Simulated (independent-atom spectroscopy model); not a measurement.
## X-ray reflectivity of GaAs / ZrN / Nb / In / InP

Simulated: specular X-ray reflectivity by Parratt recursion with Névot-Croce roughness and Henke factors; no beam divergence or background; θ is the grazing angle of incidence, not 2θ. Photon energy 8047.8 eV; layers from the top.

| layer | density (g/cm³) | thickness (nm) | roughness of its top (nm) |
| --- | --- | --- | --- |
| GaAs | 4.62 | 1.67 | 0.19 |
| ZrN | 6.71 | 37 | 0.56 |
| Nb | 8.55 | 11.9 | 0.82 |
| In | 6.44 | 2.16 | 0.63 |
| InP | 4.81 | substrate | 0.32 |

(θ (°), log₁₀ R): (0.070, -0.01), (0.090, -0.01), (0.110, -0.01), (0.130, -0.01), (0.150, -0.02), (0.170, -0.02), (0.190, -0.02), (0.210, -0.03), (0.230, -0.03), (0.250, -0.04), (0.270, -0.05), (0.290, -0.06), (0.310, -0.07), (0.330, -0.10), (0.350, -0.20), (0.370, -0.60), (0.390, -0.67), (0.410, -1.07), (0.430, -0.77), (0.450, -1.89), (0.470, -1.31), (0.490, -1.36), (0.510, -1.83), (0.530, -1.71), (0.550, -2.00), (0.570, -2.14), (0.590, -1.76), (0.610, -1.92), (0.630, -2.89), (0.650, -2.35), (0.670, -2.01), (0.690, -2.25), (0.710, -3.03), (0.730, -2.75), (0.750, -2.51), (0.770, -2.71), (0.790, -2.93), (0.810, -2.86), (0.830, -3.00), (0.850, -3.35), (0.870, -3.09), (0.890, -2.89), (0.910, -3.07), (0.930, -3.72), (0.950, -3.61), (0.970, -3.20), (0.990, -3.21), (1.010, -3.55), (1.030, -3.96), (1.050, -3.77)

The reflectivity stays below one half from 0.37° on. Away from its ends the grid shows 10 minima deeper than 0.02 in log₁₀ R, and log₁₀ R is -3.8 at 1.05°.
